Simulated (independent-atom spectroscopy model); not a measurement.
Simulated: angle-resolved photoelectron peak ratio of a uniform film on a substrate, with effective attenuation lengths from TPP-2M inelastic mean free paths (nominal band gaps) corrected for elastic scattering by the single-scattering albedo, Dirac-Hartree-Slater cross sections, magic-angle geometry in the dipole approximation. Angles are from the surface normal. Film In₂O₃ (6.93 g/cm³) on Al₂O₃ (3.95 g/cm³), photon energy 1486.7 eV, peaks In 3d5/2 (film) and Al 2s (substrate).

Attenuation lengths: 1.54 nm for the film peak in the film, 1.94 nm for the substrate peak in the film and 2.81 nm in the substrate.

Question: The model is R = R∞·[1 − exp(−d/(L_f cos θ))]/exp(−d/(L_s cos θ)), with L_f and L_s the lengths of the film and substrate peaks in the film, and R∞ = 6.137 the ratio of the two bulk signals. How thick is the film?

| emission angle (°) | film/substrate ratio |
| --- | --- |
| 0 | 2.39 |
| 10 | 2.43 |
| 20 | 2.56 |
| 30 | 2.81 |
| 40 | 3.23 |
| 45 | 3.55 |
| 50 | 3.97 |
| 55 | 4.55 |

Answer: d = 0.54 nm. At normal emission 1 − exp(−d/L_f) = 0.295 and exp(−d/L_s) = 0.757, which gives R ≈ 2.39.
